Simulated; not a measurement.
Input and command of a calculation (plane waves; scalar-relativistic PAW potentials unless the input names others):

```yaml
crystal:
  lattice:
    - [0.0, 4.7202420853, 4.7202420853]
    - [4.7202420853, 0.0, 4.7202420853]
    - [4.7202420853, 4.7202420853, 0.0]
  atoms:
    - { symbol: Cs, position: [0.25, 0.25, 0.25], spin: 2.0 }
    - { symbol: Cs, position: [0.75, 0.75, 0.75] }
    - { symbol: Tl, position: [0.5, 0.5, 0.5] }
    - { symbol: Ru, position: [0.0, 0.0, 0.0], spin: 0.7 }
    - { symbol: F, position: [0.2146329422, 0.2146329422, 0.7853670578] }
    - { symbol: F, position: [0.2146329422, 0.7853670578, 0.7853670578] }
    - { symbol: F, position: [0.7853670578, 0.7853670578, 0.2146329422] }
    - { symbol: F, position: [0.2146329422, 0.7853670578, 0.2146329422] }
    - { symbol: F, position: [0.7853670578, 0.2146329422, 0.7853670578] }
    - { symbol: F, position: [0.7853670578, 0.2146329422, 0.2146329422] }
basis:
  ecutwfc: 420
kpoints:
  mp_grid: { grid: [8, 8, 8] }
hamiltonian:
  xc: pbesol
scf:
  occupations: { method: gaussian, width: 0.1 }
  max_iter: 50
output:
  forces: true
  eigenvalues: true
  stress: true
```

```bash
dft run input.yaml --threads 2 --pin off --max-ram 5120MiB --backend cpu --events-out ev --progress --plain --runs-dir out
```

Q: What is wrong with this input?

A: The program refuses it, because of a moment without spin polarisation (magnetization: {"spin_polarized": true} → not typed; crystal.atoms[0].spin: not typed → 2.0). With the sound run's settings it is accepted.

Abridged log:
```
Error: inconsistent input (magnetization.spin_polarized): false but per-atom `spin:`, `per_species`, `initial_magnetization`, `magnetic_field`, or `spin_locking` is set
```